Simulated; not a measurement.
Bi$_{2}$TeSe$_{2}$ in space group R-3m (No. 166; Bi on 6c, Te on 3a, Se on 6c) under volume change, r²SCAN+D4 (plane waves, PAW), shape and atoms relaxed at each volume.

```json
[
 {"V (Å³/atom)": "28.346", "E − E(relaxed) (meV/atom)": "31.4", "P (GPa)": "4.21", "gap on the k-mesh (eV)": "0.81"},
 {"V (Å³/atom)": "29.281", "E − E(relaxed) (meV/atom)": "12.5", "P (GPa)": "2.40", "gap on the k-mesh (eV)": "0.86"},
 {"V (Å³/atom)": "30.215", "E − E(relaxed) (meV/atom)": "2.8", "P (GPa)": "1.01", "gap on the k-mesh (eV)": "0.94"},
 {"V (Å³/atom)": "31.150", "E − E(relaxed) (meV/atom)": "0.0", "P (GPa)": "0.00", "gap on the k-mesh (eV)": "1.03"},
 {"V (Å³/atom)": "32.084", "E − E(relaxed) (meV/atom)": "2.1", "P (GPa)": "-0.70", "gap on the k-mesh (eV)": "1.15"},
 {"V (Å³/atom)": "33.019", "E − E(relaxed) (meV/atom)": "7.0", "P (GPa)": "-1.01", "gap on the k-mesh (eV)": "1.24"},
 {"V (Å³/atom)": "33.953", "E − E(relaxed) (meV/atom)": "13.3", "P (GPa)": "-1.11", "gap on the k-mesh (eV)": "1.30"}
]
```

Task: What does a third-order Birch–Murnaghan fit give for V₀, B₀ and B′?

Result: V₀ = 31.16 Å³/atom, B₀ = 25.8 GPa, B′ = 13.1.

Task: How does the gap respond to pressure on average, taking one straight line of gap against ln V through all seven volumes and the fitted B₀?

Result: dE_g/d ln V ≈ 2.9 eV, so dE_g/dP = −(dE_g/d ln V)/B₀ ≈ -110 meV/GPa (for the gap sampled on this mesh).

The workflow started from a Materials Project entry (that database holds measured and hypothetical structures alike); the Crystallography Open Database files this formula in space group No. 166, but the cells were not matched. Its standing as an ambient phase is unchecked. Symmetry was held in the r²SCAN+D4 relaxation; its stability against distortions is not shown here. Spin–orbit coupling is left out; with Bi and Te it can change the gap and its response to pressure strongly.

Potentials: the later of the program's two PAW sets.
